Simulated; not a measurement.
**Stress against strain in Al**

```xyz
1
Lattice="0.0000 2.0240 2.0240 2.0240 0.0000 2.0240 2.0240 2.0240 0.0000" Properties=species:S:1:pos:R:3 pbc="T T T"
Al    0.0000    0.0000    0.0000
```

The cell is COD entry 4313206, as deposited and not checked against the literature; nothing was relaxed.

All numbers below come from DFT, PBEsol, all-electron LAPW, scalar-relativistic.

Numerical set-up: a Γ-centred 14×14×14 k mesh, Fermi–Dirac smearing of 0.05 eV, basis error target 1 meV/atom, no spin polarisation.

The strain is applied along the Cartesian axes of the cell as listed (the other components stay zero). Fractional coordinates are held (clamped ions).

σ is the change of stress from the unstrained cell, whose pressure is -2.10 GPa (positive in compression); in σ tension is positive, so slopes are stress–strain coefficients at that pressure. In a metal the k mesh adds noise.

Only quantities that a quadratic follows smoothly over the whole series are listed; rougher ones are left out.

| εxx = εyy | σzz (GPa) | σxx (GPa) |
| --- | --- | --- |
| -0.0300 | -4.00 | -5.88 |
| -0.0200 | -2.50 | -3.67 |
| -0.0100 | -1.17 | -1.72 |
| 0.0000 | 0.00 | 0.00 |
| 0.0200 | 2.12 | 2.67 |
| 0.0300 | 3.31 | 3.62 |

Q: Fit the series and read off the stiffness at zero strain.

A: Least-squares fits y = p0 + p1 x + p2 x² to the rows give σzz (GPa): p1 = 120, p2 = -410; σxx (GPa): p1 = 158, p2 = -1300. So 2 C12 = 120 GPa and C11 + C12 = 158 GPa.

Q: One run, at εxx = εyy = 0.0100, is withheld. Predict its row.

A: The fits give 1.17, 1.46; the run gave 1.14, 1.45.

Timing: 6 timed runs behind this needed 3.4 to 7.1 s of wall time each (median 6.4 s), on one thread of Arm Neoverse V1 or Arm Neoverse V2. Launch command: `dft run input.yaml --threads 1 --pin off --max-ram 3072MiB --backend cpu --events-out ev --progress --plain --runs-dir out`. The hosts were shared, so the times are rough. The program was a development build.
